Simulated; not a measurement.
## One site varied: rock salt compounds of Cl

Candidates compared on computed values. All rows share the structure (rock salt) and keep Cl fixed, while the element on the remaining site is varied. Ratios to the reference expose how stiffness follows bond length.

The reference row is LiCl.

### Data

Levels of theory: bond length, volume per atom: r²SCAN, relaxed cell; bulk modulus, shear modulus: r²SCAN, elastic tensor, Hill average; gap: r²SCAN.

Definitions used: ln(d/d_ref), a natural logarithm; ln(K/K_ref), a natural logarithm; relative value = row/reference.

| crystal | shortest bond (Å) | V (Å³/atom) | K (GPa) | G (GPa) | gap (eV) | ln(d/d_ref) | ln(K/K_ref) | K (relative) |
|---|---|---|---|---|---|---|---|---|
| RbCl (rock salt) | 3.307 | 36.17 | 16.7 | 8.3 | 5.55 | 0.258 | −0.734 | 0.48 |
| KCl (rock salt) | 3.147 | 31.15 | 19.2 | 10.4 | 5.83 | 0.208 | −0.595 | 0.55 |
| NaCl (rock salt) | 2.804 | 22.04 | 27.5 | 17.1 | 5.97 | 0.093 | −0.235 | 0.79 |
| LiCl (rock salt), reference | 2.556 | 16.70 | 34.8 | 23.9 | 7.29 | 0.000 | 0.000 | 1.00 |
| AgCl (rock salt) | 2.772 | 21.31 | 50.5 | 8.4 | 1.48 | 0.081 | 0.372 | 1.45 |

Runs started from generated or typed cells of the structure named: NaCl. Spin–orbit coupling is left out unless named; it moves the gap of RbCl, AgCl by under 0.05 eV.

### Worked example

Worked for KCl:

ln(d/d_ref): ln(3.147/2.556) = 0.208; ln(K/K_ref): ln(19.2/34.8) = −0.595; relative bulk modulus: 19.2/34.8 = 0.55.

### Result

Ranking by relative bulk modulus, highest first: AgCl (1.45 ± 0.073), LiCl (1.00 ± 0.050), NaCl (0.79 ± 0.040), KCl (0.55 ± 0.028), RbCl (0.48 ± 0.024). The ± follows from allowances picked for this note (bulk modulus 5 %), carried to first order and added in quadrature, each row's own inputs moving alone; ≈ joins neighbours closer than their two ± added in quadrature.

A straight line through the two logarithms has slope −3.5 (r² = 0.67). For tetrahedral semiconductors Cohen's rule has the bulk modulus fall as d^−3.5, and a point-ion lattice gives d^−4.

### Caveats

Members need not be the stable phase of their formula. Rows are a sample of the computed members of this series, without regard to agreement with measurement. Limits of the draw: no layered crystals, gaps over 0.2 eV where gaps are compared; for moduli and speeds, an anisotropy index under 2.5, no layered crystals. As a rule kept out of such tables: 4f compounds, open-shell compounds run without a Hubbard term, cells found unstable in the tests at hand, cells close to a higher symmetry, and runs set to a pressure or over 12 % in volume from the crystal's fullest run.
